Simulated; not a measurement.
HfAs₃: competing structures

The calculation used DFT PBE, scalar-relativistic, plane waves, PAW. Settings: cutoff 420 eV, Γ-centred meshes spaced at most about 0.3 Å⁻¹, and about 0.25 Å⁻¹ or finer for metals (2π included), Gaussian smearing. No spin polarisation.

The zero of energy is the elements' standard structures at the same level; no fitted shifts are applied.

Temperature and zero-point effects are left out. The comparison covers the computed candidates alone. Spin–orbit coupling, which can matter for Hf, is left out. The reference form of As is held partly by dispersion forces, which this level lacks.

Invented guesses were relaxed alike, and ends that match in structure were merged. ΔE counts from the first row. Coordination counts As atoms around Hf (those within 1.25 times the shortest such distance or 1.15 times the sum of covalent radii; a plus sign parts nearer from farther groups). The ends were matched against large subsets of the Crystallography Open Database and the Materials Project, so a missing match doesn't prove that a structure is unreported.

```json
{"#": "1", "reached from": "random cell", "type and space group": "Im-3m (No. 229)", "atoms": "4", "Å³/atom": "21.2", "coordination": "Hf 6", "ΔE (meV/atom)": "0", "gap on mesh (eV)": "0.00", "in databases": "no match"}
{"#": "2", "reached from": "BiF3 (D0_3) type (Fm-3m)", "type and space group": "BiF3 (D0_3), Fm-3m (No. 225)", "atoms": "4", "Å³/atom": "19.2", "coordination": "Hf 8+6", "ΔE (meV/atom)": "253", "gap on mesh (eV)": "0.00", "in databases": "no match"}
{"#": "3", "reached from": "ReO3 type (Pm-3m)", "type and space group": "ReO3, Pm-3m (No. 221)", "atoms": "4", "Å³/atom": "34.3", "coordination": "Hf 6", "ΔE (meV/atom)": "451", "gap on mesh (eV)": "0.00", "in databases": "no match"}
```

The lowest: Space group Im-3m (No. 229), cubic, a = 5.537 Å. Around Hf lie 6 As at 2.77 Å; As is surrounded by 2 Hf at 2.77 Å and 4 As at 2.77 Å. Its energy over the elements is −0.19 eV/atom. A negative formation energy is needed for stability but isn't enough: competing phases decide. An observed structure of this formula, if there is one, may be missing.

```cif
data_structure
_symmetry_space_group_name_H-M 'Im-3m'
_symmetry_Int_Tables_number 229
_cell_length_a 5.5372
_cell_length_b 5.5372
_cell_length_c 5.5372
_cell_angle_alpha 90.000
_cell_angle_beta 90.000
_cell_angle_gamma 90.000
_cell_volume 169.77
loop_
_atom_site_label
_atom_site_type_symbol
_atom_site_symmetry_multiplicity
_atom_site_Wyckoff_symbol
_atom_site_fract_x
_atom_site_fract_y
_atom_site_fract_z
_atom_site_occupancy
Hf1 Hf 2 a 0.00000 0.00000 0.00000 1
As1 As 6 b 0.50000 0.00000 0.00000 1
```

The second: Space group Fm-3m (No. 225), cubic, a = 6.752 Å. Around Hf lie 8 As at 2.92 Å and 6 As at 3.38 Å; As on a site of symmetry m-3m is surrounded by 8 As at 2.92 Å and 6 Hf at 3.38 Å; As on a site of symmetry -43m has 4 As at 2.92 Å, 4 Hf at 2.92 Å and 6 As at 3.38 Å. Counting As atoms around Hf, the first has Hf 6 and the second has Hf 8+6. Cells relaxed within their symmetry can be saddle points.

```
CELL_PARAMETERS angstrom
0.00000 3.37600 3.37600
3.37600 0.00000 3.37600
3.37600 3.37600 0.00000
ATOMIC_POSITIONS crystal
Hf 0.00000 0.00000 0.00000
As 0.50000 0.50000 0.50000
As 0.25000 0.25000 0.25000
As 0.75000 0.75000 0.75000
```

Some types were kept out of the candidates beforehand, so the set may lack a known form.
